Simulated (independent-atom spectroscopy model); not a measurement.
Model calculation of the angle-resolved photoelectron peak ratio of a uniform film on a substrate, with effective attenuation lengths from TPP-2M inelastic mean free paths (nominal band gaps) corrected for elastic scattering by the single-scattering albedo, Dirac-Hartree-Slater cross sections, magic-angle geometry in the dipole approximation. Angles are from the surface normal. Film ZnSe (4.66 g/cm³) on Si (2.33 g/cm³), photon energy 1253.6 eV, peaks Zn 2p3/2 (film) and Si 2s (substrate).

Attenuation lengths: 0.585 nm for the film peak in the film, 1.84 nm for the substrate peak in the film and 2.33 nm in the substrate.

Task: The model is R = R∞·[1 − exp(−d/(L_f cos θ))]/exp(−d/(L_s cos θ)), with L_f and L_s the lengths of the film and substrate peaks in the film, and R∞ = 2.046 the ratio of the two bulk signals. How thick is the film?

```
emission angle (°)  film/substrate ratio
                 0                  5.85
                10                  5.96
                20                  6.32
                30                  7.02
                40                  8.33
                45                  9.41
                50                  11.0
                55                  13.5
```

Result: d = 2.0 nm. At normal emission 1 − exp(−d/L_f) = 0.967 and exp(−d/L_s) = 0.338, which gives R ≈ 5.85.
